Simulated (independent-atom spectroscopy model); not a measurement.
Calculated: angle-resolved photoelectron peak ratio of a uniform film on a substrate, with effective attenuation lengths from TPP-2M inelastic mean free paths (nominal band gaps) corrected for elastic scattering by the single-scattering albedo, Dirac-Hartree-Slater cross sections, magic-angle geometry in the dipole approximation. Angles are from the surface normal. Film AlN (2.99 g/cm³) on Si (2.33 g/cm³), photon energy 1486.7 eV, peaks N 1s (film) and Si 2s (substrate).

Attenuation lengths: 2.32 nm for the film peak in the film, 2.77 nm for the substrate peak in the film and 2.75 nm in the substrate.

Question: The model is R = R∞·[1 − exp(−d/(L_f cos θ))]/exp(−d/(L_s cos θ)), with L_f and L_s the lengths of the film and substrate peaks in the film, and R∞ = 1.395 the ratio of the two bulk signals. How thick is the film?

```
emission angle (°)  film/substrate ratio
                 0                  17.9
                10                  18.6
                20                  21.3
                30                  27.2
                40                  40.6
                45                  54.1
                50                  78.5
                55                   128
```

Answer: d = 7.2 nm. At normal emission 1 − exp(−d/L_f) = 0.955 and exp(−d/L_s) = 0.0746, which gives R ≈ 17.9.
